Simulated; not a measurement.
Cr2F2N:
```yaml
crystal:
  lattice:
    - [3.02001, 0.00000, 0.00000]
    - [0.00000, 5.30608, 0.00000]
    - [0.00000, 0.00000, 35.00000]
  atoms:
    - { symbol: F, position: [0.00000, 0.33887, 0.43562] }
    - { symbol: Cr, position: [0.50000, 0.17379, 0.46887] }
    - { symbol: N, position: [0.00000, 0.00000, 0.50000] }
    - { symbol: Cr, position: [0.50000, 0.82621, 0.53113] }
    - { symbol: F, position: [0.00000, 0.66113, 0.56438] }
    - { symbol: F, position: [0.50000, 0.83887, 0.43562] }
    - { symbol: Cr, position: [0.00000, 0.67379, 0.46887] }
    - { symbol: N, position: [0.50000, 0.50000, 0.50000] }
    - { symbol: Cr, position: [0.00000, 0.32621, 0.53113] }
    - { symbol: F, position: [0.50000, 0.16113, 0.56438] }
```
The run is spin-polarised; directions of the spins, atom by atom: 0 ↑ 0 ↑ 0 0 ↓ 0 ↓ 0.
The layer is periodic in x and y and isolated along z.

Relaxed with PBE. Special points in fractions of this cell's reciprocal vectors: Γ (0.000, 0.000, 0.000); X (0.500, 0.000, 0.000); S (0.500, 0.500, 0.000); Y (0.000, 0.500, 0.000).

Question: List the band energies nearest the Fermi level at these points for plane-wave PAW PBE.

Answer: In eV from the Fermi level; about four levels below and three above (degenerate sets whole), none deeper than 8.9 eV; points with the same levels are listed once.

```csv
k,below,above
Γ ↑,-1.08 -0.80 -0.40 -0.17,0.08 1.53 1.55
X ↑,-1.65 -1.31 -1.14 -0.91,0.28 0.34 0.67
S ↑,-1.19 -1.02 -0.94 -0.75,0.00 0.37 1.06
Y ↑,-1.16 -1.05 -0.36 -0.09,0.35 0.38 1.48
```

Space group C2/m (M2XT2 MXene type; F started on the hcp sites, over N, and slid in the relaxation to the fcc sites, over the Cr of the far side). The layer was typed in or built on a layer type; whether it exists free-standing was not checked. Symmetry was held in the PBE relaxation, as lowered by the spin order; its stability against distortions is not shown here. Spin order of the final state: antiferromagnetic, chosen from 4 collinear starts compared on coarse meshes with F still on the hcp sites (ties went to the first, and starts can fall back to one state), not a proven ground state. The program gave a warning on the electronic state, which may not be the lowest. No Hubbard U is applied. The compound may be a true metal, but semilocal functionals without U, or a wrong spin order, can also close a gap. Point labels and valley counts follow the cell and symmetry of the run, lower than the named group.

Potentials: the later of the program's two PAW sets.
